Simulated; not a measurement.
Data:

MgO:
```cif
data_Mg4O4
_chemical_formula_sum 'Mg4 O4'
_space_group_name_H-M_alt 'P42/mnm'
_space_group_IT_number 136
_space_group_name_Hall '-P 4n 2n'
_cell_length_a 5.49846
_cell_length_b 5.49846
_cell_length_c 3.26668
_cell_angle_alpha 90.000
_cell_angle_beta 90.000
_cell_angle_gamma 90.000
loop_
_atom_site_label
_atom_site_type_symbol
_atom_site_symmetry_multiplicity
_atom_site_Wyckoff_symbol
_atom_site_fract_x
_atom_site_fract_y
_atom_site_fract_z
_atom_site_occupancy
Mg1 Mg 4 g 0.17911 0.17911 0.50000 1
O1 O 4 f 0.31635 0.31635 0.00000 1
```

This is the r²SCAN-relaxed structure.

**Question.** All from the unnamed program at the r²SCAN level (PAW), unless another level is named. Estimate the Bader charges.

**Answer.** Mg +1.73, O -1.73 e.

Space group P4_2/mnm. The start of the workflow was typed in or built on a structure type; neither database checked (COD, Materials Project) lists it. It is not the phase usual at ambient conditions (space group No. 225). The r²SCAN relaxation kept the symmetry of its start; its stability against distortions is not shown here.

Potentials: the later of the program's two PAW sets.
